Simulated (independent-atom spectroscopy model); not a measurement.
## Angle-resolved photoemission from 0.63 nm Fe on GaAs

Calculated: angle-resolved photoelectron peak ratio of a uniform film on a substrate, with effective attenuation lengths from TPP-2M inelastic mean free paths (nominal band gaps) corrected for elastic scattering by the single-scattering albedo, Dirac-Hartree-Slater cross sections, magic-angle geometry in the dipole approximation. Angles are from the surface normal. Film Fe (7.02 g/cm³) on GaAs (5.32 g/cm³), photon energy 5414.7 eV, peaks Fe 2s (film) and As 2p3/2 (substrate).

Attenuation lengths: 5.22 nm for the film peak in the film, 4.73 nm for the substrate peak in the film and 6.23 nm in the substrate.

The ratio is R = R∞·[1 − exp(−d/(L_f cos θ))]/exp(−d/(L_s cos θ)), with L_f and L_s the first two lengths and R∞ = 1.365 the ratio of the bulk signals, which holds the third.

| emission angle (°) | film/substrate ratio |
| --- | --- |
| 0 | 0.177 |
| 10 | 0.180 |
| 20 | 0.190 |
| 30 | 0.207 |
| 40 | 0.237 |
| 45 | 0.259 |
| 50 | 0.287 |
| 55 | 0.327 |
